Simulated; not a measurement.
VS (NiAs type, space group No. 194) at seven volumes, the unnamed program at the LDA level (PAW), shape and atoms relaxed at each. One row is withheld.

```tsv
V (Å³/atom)	P (GPa)
11.344	?
11.718	13.78
12.092	6.34
12.466	-0.01
12.840	-5.39
13.214	-9.95
13.588	-13.81
```

**Question.** Fit the shown pressures and predict the withheld one.

**Answer.** Third-order Birch–Murnaghan: P = (3/2)B₀(x^(7/2) − x^(5/2))[1 + (3/4)(B′ − 4)(x − 1)] with x = (V₀/V)^(2/3). Least squares on the six rows gives V₀ = 12.465 Å³/atom, B₀ = 194.2 GPa, B′ = 4.47. At V = 11.344, x = 1.0648 and P = 22.60 GPa. The run itself gave 22.54 GPa.

Space group P6_3/mmc (NiAs type). The first step of the workflow began from a Materials Project structure, measured or hypothetical; the Crystallography Open Database files this formula in space group No. 194, but the cells were not matched. Its standing as an ambient phase is unchecked. The LDA relaxation kept the symmetry of its start; whether a distortion lowers the energy is not shown. The run is not spin-polarised.

Potentials: the later of the program's two PAW sets.
